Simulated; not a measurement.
Here is the system:

ZnO:
```yaml
crystal:
  lattice:
    - [0.00000, 2.13251, 2.13251]
    - [2.13251, 0.00000, 2.13251]
    - [2.13251, 2.13251, 0.00000]
  atoms:
    - { symbol: Zn, position: [0.50000, 0.50000, 0.50000] }
    - { symbol: O, position: [0.00000, 0.00000, 0.00000] }
```

This is the PBEsol-relaxed structure.

Problem. All from PBEsol (plane waves, PAW), unless another level is named. Estimate the electron effective mass.

Solution. 0.18 mₑ (isotropic).

Problem. And the smallest direct gap on the standard path?

Solution. 2.31 eV.

Problem. Next, the band gap?

Solution. 0.87 eV (indirect).

Problem. And the valence-band maximum?

Solution. at L.

Problem. What about the conduction-band minimum?

Solution. at Γ.

Space group Fm-3m (rock salt). This is a known high-pressure phase of the composition, computed here at zero pressure and temperature. The cell was relaxed with PBEsol under the symmetry of its start; phonons on a q-mesh show no instability.

Potentials: the earlier of the program's two PAW sets. The files were generated under PBE; for other functionals the program regenerates the frozen cores, and for LDA and PBEsol the local potential too.
